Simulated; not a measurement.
## Cs₄H and its competing phases

These are results of an electronic-structure code, DFT PBE, scalar-relativistic, plane waves, PAW, not measurements. All cells share a 420 eV cutoff and Γ-centred k meshes spaced at most about 0.3 Å⁻¹ (about 0.25 or finer for metals, 2π included). No spin polarisation.

Energies over the elements count from the elements' standard structures at the same level (H₂ as a molecule), with no fitted energy shifts.

Temperature and zero-point effects are left out. With hydrogen, zero-point motion can shift formation energies by some tens of meV/atom.

The competitors are the elements and 1 reference phase of this chemical system (from databases or known types: CsH), relaxed at the same level; other known phases may be missing.

The candidate was reached from: random cell.

```
Cs H
1.0
     0.00000    6.97962    6.97962
     6.97962    0.00000    6.97962
     6.97962    6.97962    0.00000
Cs H
4 1
Direct
  0.87826 0.37391 0.37391
  0.37391 0.87826 0.37391
  0.37391 0.37391 0.87826
  0.37391 0.37391 0.37391
  0.00000 0.00000 0.00000
```

**Question.** Where does it stand against these competitors?

**Answer.** Not stable. Its formation energy is 0.457 eV/atom. The lowest competing mixture at this composition is this:

| phase | space group | source | share of atoms | ΔE_f (eV/atom) |
| --- | --- | --- | --- | --- |
| Cs | - | element | 0.6000 | -0.0025 |
| CsH | Fm-3m (No. 225) | textbook type | 0.4000 | -0.161 |

The lowest database cell of Cs (-0.0025) lies slightly below the reference, hence the non-zero entry.

The mixture lies at -0.066 eV/atom, and the candidate lies 0.52 eV/atom above it. The candidate matches no cell in the subsets of the Crystallography Open Database and the Materials Project at hand. A phase this far over the hull is unlikely to be made.
